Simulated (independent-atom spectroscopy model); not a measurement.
Ca₂SiS₄: microprobe k-ratios

Material: Ca₂SiS₄, density 2.261 g/cm³ (from a DFT-relaxed cell). k-ratios are calculated against notional pure-element standards by Monte Carlo with 8000 tracks; absorption is included, secondary fluorescence is not, and H to Be give no line.

Input settings:

```yaml
task: "epma"
elements: ["Ca", "Si", "S"]
counts: [2, 1, 4]
density: 2.261   # g/cm^3
beam_energy: 20.0   # keV
take_off_angle: 40   # deg
```

Beam 20 keV at normal incidence, take-off angle 40°.

| line | mass share (%) | k-ratio | k / mass fraction | escaping fraction | mean depth (nm) |
| --- | --- | --- | --- | --- | --- |
| Ca Kα | 33.9 | 0.288 | 0.85 | 0.81 | 1200 |
| Si Kα | 11.9 | 0.104 | 0.88 | 0.73 | 1300 |
| S Kα | 54.2 | 0.483 | 0.89 | 0.79 | 1200 |

Run: 0.90 s of CPU time on 1 thread of Intel(R) Xeon(R) Processor @ 2.60GHz (shared host), peak memory 0.87 GiB. The time includes the standards where they had not yet been cached.
